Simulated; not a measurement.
**MoP4Si2 as a free-standing sheet: computed properties**

MoP4Si2:
```xyz
7
Lattice="3.4521 0.0000 0.0000 -1.7261 2.9896 0.0000 0.0000 0.0000 45.0000" Properties=species:S:1:pos:R:3 pbc="T T F"
P      0.0000     1.9931    17.8571
Si     1.7261     0.9965    18.8621
P      1.7261     0.9965    21.0851
Mo     0.0000     0.0000    22.5000
P      1.7261     0.9965    23.9149
Si     1.7261     0.9965    26.1379
P      0.0000     1.9931    27.1429
```
The layer is periodic in x and y and isolated along z.

Method: the unnamed program at the r²SCAN+D4 level (PAW). Lattice and atoms are relaxed at this level; other levels are named.

### Structure

| Property | Result |
|---|---|
| In-plane lattice | a = 3.452 Å |
| Distance between the outermost nuclei | 9.29 Å |

### Electronic structure

| Quantity | Value |
|---|---|
| Band gap | 0.75 eV (direct) |
| Valence-band maximum | at K |
| Conduction-band minimum | at K |
| Ionisation potential (Kohn–Sham) | 5.40 eV |
| Electron affinity (Kohn–Sham) | 4.65 eV |
| Electron effective mass, in the valley at K | 0.29 mₑ |
| Hole effective mass, in the valley at K | 0.32 mₑ |
| Electron effective mass with spin–orbit coupling, in the valley at K | band 1: 0.25 mₑ; band 2: 0.33 mₑ |
| Hole effective mass with spin–orbit coupling, in the valley at K | 0.28 mₑ |
| Gap with spin–orbit coupling | 0.68 eV |
| HSE06 gap on the r²SCAN+D4 cell | 0.98 eV |
| HSE06 ionisation potential | 5.55 eV |

### Charges

| Quantity | Result |
|---|---|
| Bader charges | P -1.60 to -1.07, Si +2.17, Mo +0.99 e |

Space group P-6m2 (MA2Z4 (prismatic core, outer Z over the empty site)-type). The layer was typed in or built on a layer type; whether it exists free-standing was not checked. The cell was relaxed with r²SCAN+D4 under the symmetry of its start; its stability against distortions is not shown here. The run is not spin-polarised. Spin–orbit coupling is left out wherever it is not named.

Potentials: the later of the program's two PAW sets.
